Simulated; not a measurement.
ZnS in space group R3m (No. 160; Pearson symbol hR6) under volume change, LDA in a plane-wave PAW code, shape and atoms relaxed at each volume.

```csv
V (Å³/atom),E − E(relaxed) (meV/atom),P (GPa),gap on the k-mesh (eV)
16.908,48.0,10.01,2.60
17.466,20.1,6.12,2.45
18.023,4.8,2.81,2.31
18.581,0.0,0.00,2.17
19.138,4.3,-2.39,2.03
19.696,16.2,-4.41,1.91
20.253,34.6,-6.13,1.79
```

Task: What does a third-order Birch–Murnaghan fit give for V₀, B₀ and B′?

Result: V₀ = 18.58 Å³/atom, B₀ = 86.1 GPa, B′ = 4.4.

Task: How does the gap respond to pressure near equilibrium?

Result: dE_g/d ln V ≈ -4.5 eV, so dE_g/dP = −(dE_g/d ln V)/B₀ ≈ 53 meV/GPa (for the gap sampled on this mesh).

The first step of the workflow began from a Materials Project structure, measured or hypothetical; the Crystallography Open Database files this formula in space group No. 160, but the cells were not matched. It is not the phase usual at ambient conditions (space group No. 186, 216). The cell was relaxed with LDA under the symmetry of its start; of distortions, only those at the zone centre were tested.

Potentials: the later of the program's two PAW sets.
